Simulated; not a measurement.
Input file for the unnamed code:

Unnamed-code input:
```yaml
crystal:
  lattice:
    - [2.9590931067, 0.0, 0.0]
    - [0.0, 2.9590931067, 0.0]
    - [0.0, 0.0, 2.9590931067]
  atoms:
    - { symbol: Cr, position: [0.0, 0.0, 0.0], spin: 2.8 }
    - { symbol: Cr, position: [0.5, 0.5, 0.5], spin: -2.8 }
kpoints:
  mp_grid: { grid: [14, 14, 14] }
  band_path:
    path:
      - [[0.0, 0.0, 0.0], [0.0, 0.5, 0.0], [0.5, 0.5, 0.0], [0.0, 0.0, 0.0], [0.5, 0.5, 0.5], [0.0, 0.5, 0.0]]  # Γ-X-M-Γ-R-X
      - [[0.5, 0.5, 0.5], [0.5, 0.5, 0.0]]  # R-M
    npoints: 18
hamiltonian:
  xc: r2scan
  pseudopotentials: { kind: paw }
magnetization: { spin_polarized: true }
scf:
  n_extra_bands: 11
  convergence: { dr2_threshold: 0.0000000001 }
  occupations: { method: gaussian, width: 0.1 }
checkpoint: { write: metal.run }
output:
  forces: true
  stress: true
  eigenvalues: true
  cutoff_correction: 700 eV
  dos:
    e_range: [-15.0, 12.0]
    de: 0.05
    nscf_kmesh: { grid: [21, 21, 21] }
    projected: { site_lists: { cell: [Cr] } }
```

Output (shortened):

```
Pseudopotentials: kind: paw
Pseudopotential: Cr, paw, valence charge 14
Functional definition: r2SCAN
Crystal: 2 atoms, lattice volume = 25.911 Å³
Basis set: ecut = 500 eV, 691 PW (Γ), exchange–correlation on 96×96×96 points (64 copies of the dense FFT grid, shifted against one another)
Bands: 25, of which v1, the nominal top of the filled ones, is band 14 counted from 1 (13 counted from 0)
Symmetry: 48 space group operations
Space group: Pm-3m (ITA 221), of the structure as read, at distance tolerance 3.0e-5 Å
k-points: 120 of 2744
PAW frozen core: Cr, regenerated for the run's functional
Initial density: superposition of atomic densities (chi_scale 0.1, normalization cell)
Starting moments: Σ|m| = 5.6 μB on 2 of 2 sites
Starting magnetic order: antiferromagnet; a translation exchanges its spin sublattices: spin-degenerate at every k-point
Initial wavefunctions: pseudopotential atomic-orbital guess
Eigensolver: davidson
Functional: x = r2scan, c = r2scan; τ floored in thin density (d = 2e-4 eV/Å³)
spin-down is spin-up translated by (0.5, 0.5, 0.5) …
SCF iter   1: F=—  HF=-6767.858110 eV  |F-HF|=—  |Δ(HF+E_count)|=         —  Δρ=1.01e-1 (↑1.01e-1 ↓1.01e-1)  dr2=8.33e0  dr2_τ=3.72e-2  dr2_m=1.91e-1  M=0.000 μB ∫|m|=4.396 μB  β_m=0.30  ethr=3.10e-3  ⟨swp⟩=4.8  Hψ=10671  notcnv=0  defer=1
Mixer restart at iter 1: flushing history
all-band conjugate gradients solve this SCF's bands
preconditioner: auto → none
SCF iter   2: F=—  HF=-6765.735452 eV  |F-HF|=—  |Δ(HF+E_count)|=    2.12e0  Δρ=5.40e-2 (↑5.40e-2 ↓5.40e-2)  dr2=2.64e0  dr2_τ=2.40e-2  dr2_m=1.95e-2  M=0.000 μB ∫|m|=4.637 μB  β_m=0.30  ethr=3.10e-3  ⟨swp⟩=2.4  Hψ=6043  notcnv=0  defer=556  κ⁻¹=1.0e0(r=1)
SCF iter   3: F=—  HF=-6765.395421 eV  |F-HF|=—  |Δ(HF+E_count)|=   3.40e-1  Δρ=2.24e-2 (↑2.24e-2 ↓2.24e-2)  dr2=1.56e-1  dr2_τ=5.70e-3  dr2_m=5.11e-2  M=0.000 μB ∫|m|=4.862 μB  β_m=0.30  ethr=3.10e-3  ⟨swp⟩=2.4  Hψ=5594  notcnv=0  defer=556  κ⁻¹=1.4e-2(r=2)
SCF iter   4: F=—  HF=-6765.425245 eV  |F-HF|=—  |Δ(HF+E_count)|=         —  Δρ=2.49e-2 (↑2.49e-2 ↓2.49e-2)  dr2=2.81e-2  dr2_τ=5.29e-3  dr2_m=1.27e-1  M=0.000 μB ∫|m|=5.207 μB  β_m=0.30  ethr=5.56e-4  ⟨swp⟩=2.6  Hψ=5229  notcnv=0  defer=562
Mixer restart at iter 4: flushing history
SCF iter   5: F=—  HF=-6765.415037 eV  |F-HF|=—  |Δ(HF+E_count)|=   1.02e-2  Δρ=1.61e-2 (↑1.61e-2 ↓1.61e-2)  dr2=8.39e-3  dr2_τ=1.53e-3  dr2_m=5.54e-2  M=0.000 μB ∫|m|=5.197 μB  β_m=0.30  ethr=1.00e-4  ⟨swp⟩=2.1  Hψ=4494  notcnv=0  defer=552  κ⁻¹=1.0e0(r=1)
SCF iter   6: F=—  HF=-6765.424846 eV  |F-HF|=—  |Δ(HF+E_count)|=   9.81e-3  Δρ=8.20e-3 (↑8.20e-3 ↓8.20e-3)  dr2=7.22e-4  dr2_τ=3.99e-4  dr2_m=1.54e-2  M=0.000 μB ∫|m|=5.271 μB  β_m=0.30  ethr=3.00e-5  ⟨swp⟩=2.0  Hψ=5464  notcnv=0  defer=552  κ⁻¹=1.3e-1(r=2)
SCF iter   7: F=—  HF=-6765.428899 eV  |F-HF|=—  |Δ(HF+E_count)|=   4.05e-3  Δρ=2.38e-3 (↑2.38e-3 ↓2.38e-3)  dr2=7.10e-4  dr2_τ=4.47e-5  dr2_m=1.06e-3  M=0.000 μB ∫|m|=5.343 μB  β_m=0.30  ethr=2.58e-6  ⟨swp⟩=2.0  Hψ=5648  notcnv=0  defer=552  κ⁻¹=3.5e-3(r=3)
SCF iter   8: F=—  HF=-6765.428357 eV  |F-HF|=—  |Δ(HF+E_count)|=   5.42e-4  Δρ=1.29e-3 (↑1.29e-3 ↓1.29e-3)  dr2=2.01e-4  dr2_τ=1.30e-5  dr2_m=3.09e-4  M=0.000 μB ∫|m|=5.362 μB  β_m=0.30  ethr=2.54e-6  ⟨swp⟩=2.3  Hψ=3720  notcnv=0  defer=552  κ⁻¹=1.6e-3(r=4)
SCF iter  16: F=-6765.428427 eV  HF=-6765.428427 eV  |F-HF|=9.09e-12  |Δ(HF+E_count)|=  9.09e-12  Δρ=1.94e-7 (↑1.94e-7 ↓1.94e-7)  dr2=1.30e-11  dr2_τ=3.92e-13  dr2_m=3.91e-12  M=0.000 μB ∫|m|=5.388 μB  ethr=1.00e-12  ⟨swp⟩=6.0  Hψ=12888  notcnv=0
SCF 1 converged in 16 iterations: F = -6765.428427 eV  dr2 = 1.30e-11
Stability not checked (another_mixer)
NSCF: frozen V_eff on 110 k-points
spin-down is spin-up translated by (0.5, 0.5, 0.5) …
NSCF: frozen V_eff on 286 k-points
spin-down is spin-up translated by (0.5, 0.5, 0.5) …
SCF converged after 16 iterations
Magnetization: 0.0000 μB (14.0000 up, 14.0000 down)
Absolute magnetization: 5.3883 μB (∫|ρ↑−ρ↓|, with the PAW one-centre terms)
Spin contamination: 2.0286 ħ² per cell (⟨S²⟩ above its minimum at these occupations)
Per-site moments (μB) at R_I (Å): [(2.4958389959355407, 1.0570930435583168), (-2.4958389959355407, 1.0570930435583168)]
Free energy (F): -6765.428427 eV
Harris-Foulkes:  -6765.428427 eV  (|F-HF|=9.09e-12)
Internal energy: -6765.427123 eV  (E = F + TS)
E sigma→0 (E₀):  -6765.427775 eV
Entropy (-TS):   -0.001305 eV (-0.652 meV/atom)
Estimated correction to a cutoff of 700 eV: -0.003792 eV
Fermi energy:    17.361767 eV
--- Per-component energies (eV) ---
  E_band       = -380.150117
  E_kinetic    = 684.006354
  E_local      = -2560.008829  (includes V_loc(G=0)·N_el)
  E_nonlocal   = 161.754673
  E_hartree    = 1103.185713
  E_xc         = -274.484416
  E_vxc        = -399.293185  (∫ρ·V_xc dr)
  E_paw        = -2408.300044  (= ΣΔE_a)
  E_vpaw       = -498.312328  (= ΣTr[D̂ρ^β])
  E_aug_tail   = 0.000389  (compensation charges beyond the density's cutoff)
  E_vtau       = 25.331161  (kinetic-family band-sum trace: ∫τ·v_τ [+ j·A + Jᵃ·Aᵃ] dr)
  E_ewald      = -3471.036308
  E_core_change = -0.544655  (= ΣΔE_core)
  E_smearing   = -0.001305  (= −TS)
  E_closure    =  0.000000  (closes the sum)
  Σ components = -6765.428427   (vs F -6765.428427, Δ=0.00e0)
  [band-id]    e_kinetic+e_local+e_nonlocal+2·e_hartree+e_vxc+e_vpaw+e_augmentation_tail+e_vtau = -380.150340   (vs E_band -380.150117, Δ=-2.23e-4)
--- Forces (eV/Å), atoms counted from 1 ---
  atom   1  Cr     0.00000000     0.00000000     0.00000000
  atom   2  Cr     0.00000000     0.00000000     0.00000000
  max |Σ_I F_I| component: 0.0 eV/Å
--- Stress (GPa, compression-positive) ---
        0.016019       0.000000       0.000000
        0.000000       0.016019       0.000000
        0.000000       0.000000       0.016019
  P = ⅓ Tr σ = 0.0160 GPa (0.160 kbar)
  The stress holds the Pulay correction. Without it, at fixed plane waves, as pw.x and ABINIT print it: P = -0.0717 GPa
  The stress includes an estimate of the error left by incomplete SCF convergence (largest component 0.0003 GPa).
--- Band table (eV; the first three rows and the last of 240) ---
  k-point 0 ↑: bands = ["-58.7123", "-55.3577", "-28.8099", "-28.8099", "-28.8099", "-25.4086", "-25.4086", "-25.4086", "8.9716", "13.2118", "13.2118", "15.7910", "15.7910", "15.7910", "18.9434", "18.9434", "20.4759", "20.4759", "20.4759", "26.9988", "26.9988", "26.9988", "33.4601", "33.4601", "39.1221"]
  k-point 1 ↑: bands = ["-58.7116", "-55.3574", "-28.8150", "-28.8087", "-28.8087", "-25.4159", "-25.4090", "-25.4090", "9.0785", "13.2618", "13.2620", "15.7712", "15.7712", "15.8125", "18.8771", "18.9652", "20.3405", "20.3405", "20.4478", "26.4602", "27.2556", "27.2556", "33.4644", "33.8223", "38.7314"]
  k-point 2 ↑: bands = ["-58.7096", "-55.3566", "-28.8292", "-28.8054", "-28.8054", "-25.4363", "-25.4102", "-25.4102", "9.3937", "13.3988", "13.4083", "15.7166", "15.7166", "15.8741", "18.6840", "19.0215", "19.9982", "19.9982", "20.3673", "25.2234", "27.9607", "27.9607", "33.4779", "34.4754", "37.8752"]
  k-point 119 ↓: bands = ["-58.6775", "-55.3306", "-28.8898", "-28.8898", "-28.8898", "-25.5281", "-25.5281", "-25.5281", "13.9213", "13.9213", "13.9213", "15.9523", "15.9523", "15.9523", "17.6413", "17.6413", "20.4619", "20.4619", "26.5043", "26.5043", "26.5043", "27.1111", "27.1111", "27.1111", "27.9460"]
  band table: 25 of 25 bands, residual norms ≤ 1.0e-3 eV
```

Cost: roughly 30 core-seconds on shared cores.

Space group Im-3m (bcc (W type)). The cell was relaxed with r²SCAN under the symmetry of its start, as lowered by the spin order. The final state is antiferromagnetic, chosen from 3 collinear starts compared on coarse meshes (ties went to the first, and starts can fall back to one state), not a proven ground state. Textbook magnetic order: a spin-density-wave antiferromagnet. Other orbital occupations within this spin state were not tried. For itinerant 3d metals, meta-GGAs of the SCAN family and hybrids are commonly reported to give too large moments. Point labels and valley counts follow the cell and symmetry of the run, lower than the named group.

Potentials: the later of the program's two PAW sets.

The unnamed code is a plane-wave DFT program.
